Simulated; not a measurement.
A relaxed structure of Mg₂Ge is spoiled in several ways and relaxed again each time (noise and exchanges are one random draw each; squeezed and stretched starts keep its symmetry, which their runs cannot lower; pressure is positive under compression). Method: PBEsol (plane waves to 420 eV, PAW, scalar-relativistic).

Space group Fm-3m (No. 225); a = b = c = 6.365 Å, α = β = γ = 90.00°

| atom | site | symmetry | x | y | z |
|---|---|---|---|---|---|
| Ge | 4a | m-3m | 0.0000 | 0.0000 | 0.0000 |
| Mg | 8c | -43m | 0.2500 | 0.2500 | 0.2500 |
(The calculation used a cell of 3 atoms; values per cell refer to that cell.)

Problem. One start gave a first pressure of +38.4 GPa and released 0.57 eV/atom. Which change was it?
A) squeezed uniformly to 70 % of its volume
B) with every coordinate shifted by Gaussian noise of σ = 0.3 Å
C) with every coordinate shifted by Gaussian noise of σ = 0.2 Å

Solution. A, squeezed uniformly to 70 % of its volume. All starts:

```csv
change,first pressure (GPa),first V (Å³/atom),released (eV/atom),moves,outcome,final group,E − E(parent) (eV/atom)
squeezed uniformly to 70 % of its volume,38.4,15.04,0.57,10,returns to the parent,Fm-3m,0.000
with every coordinate shifted by Gaussian noise of σ = 0.2 Å,9.3,21.49,0.51 to 0.52,5,returns to the parent,Fm-3m,0.000
with every coordinate shifted by Gaussian noise of σ = 0.3 Å,4.2,21.49,0.23 to 0.24,5,returns to the parent,Fm-3m,0.000
```

First-step values come from each run's starting, coarser k-mesh (7×7×7, 6×6×6). The runs use different k-meshes, so differences are rounded accordingly. No spin polarisation in the result.
